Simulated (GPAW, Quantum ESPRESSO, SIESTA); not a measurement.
# ZrB: 3 runs at one level of theory

```
Zr B
1.0
     0.00000    2.32500    2.32500
     2.32500    0.00000    2.32500
     2.32500    2.32500    0.00000
Zr B
1 1
Direct
  0.00000 0.00000 0.00000
  0.50000 0.50000 0.50000
```

Alike in all runs: task band structure; functional LDA; k mesh 10 × 10 × 10; occupations fermi-dirac, width 0.05 eV; no spin polarisation; no spin-orbit coupling. LDA stands for any of its common fits. Pressure is positive in compression and, in plane waves, holds the error of the finite cutoff.

```csv
program and potentials,plane-wave cutoff (eV),notes,pressure (GPa)
"Quantum ESPRESSO, GBRV 1.5 LDA",612,-,25.24
"SIESTA, files PseudoDojo sr-lda-0.4.1-standard, DZP (energy shift 0.003 Ry; two zetas on semicore shells)",-,atomic basis,26.30
"GPAW, the program's PAW data sets (release 1.2.1) made for this functional",800,-,24.10
```

The pressure spans 24.10 (GPAW, the program's PAW data sets (release 1.2.1) made for this functional) to 26.30 GPa (SIESTA, files PseudoDojo sr-lda-0.4.1-standard, DZP (energy shift 0.003 Ry; two zetas on semicore shells)). The cell lies far from this level's equilibrium. Rows in atomic bases carry the error of their basis and grid, which can be large.

The functional is the same throughout but for its coding, so the spread measures potentials, basis and numerics; runs on potential files found faulty are left out.

Wall time of the runs with 2 atoms in the input: LDA band structure in Quantum ESPRESSO, 12 s on 2 MPI ranks of Arm Neoverse V1. Each time covers all that its run computed. The hosts were shared with other jobs, which can slow a run. The version of Quantum ESPRESSO was 7.5.
